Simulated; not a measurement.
# Formation energy of ThSb in the rocksalt structure

The computed numbers are results of LDA, scalar-relativistic (no spin polarisation) in a plane-wave PAW code at 420 eV, Γ-centred 8×8×8 mesh, 0.05 eV Gaussian smearing. The datasets are the program's generated set soft_2.

The start was a prototype's sites filled with these elements; the Crystallography Open Database holds the compound in this structure.

Symmetry: Fm-3m, No. 225, cubic system. Conventional cell: a = 6.258 Å, b = 6.258 Å, c = 6.258 Å, α = 90.00°, β = 90.00°, γ = 90.00°. Th (site symmetry m-3m) is surrounded by 6 Sb at 3.13 Å. Sb (site symmetry m-3m) is surrounded by 6 Th at 3.13 Å. (Shells end 15 % past the nearest neighbour.)

The elements were computed in their standard states with the same datasets, cutoff and functional (metals past bismuth relaxed, though not below 94.5 % of their measured volumes, the rest of the way estimated from pressure and bulk modulus). Total energies depend on the potentials used, so only differences within one code and one set of settings carry meaning.

Energy of the relaxed cell (2 atoms, smearing extrapolated to zero): -19210.011 eV. Elements, in eV/atom: Th -12872.385, Sb -6335.821.

Question: What is the formation energy?

Answer: [-19210.011 − (1 × -12872.385 + 1 × -6335.821)] / 2 = -0.90 eV/atom, or -87 kJ per mole of atoms.

The value is for 0 K, without zero-point energy. A negative value shows stability against the elements alone, not against other compounds or structures.

With 27 valence electrons in the calculation's cell and no magnetic order, the bands, two electrons each, can't all be full or empty: band theory demands a metal. (Only strong correlation, outside this picture, could make a Mott insulator of it.) A formal count (Th⁴⁺, Sb³⁻) leaves 1 electron a formula unit beyond the anions' closed shells. It goes into the bands above the anion p states, which fits the metal found.

For elements this heavy, spin–orbit coupling would shift levels and gaps; it isn't included here. Spin polarisation wasn't tried.

Run time: the LDA single point behind this (2 atoms in its input) took 3.4 s of wall time on 4 threads (processor not recorded). The program was a development build.
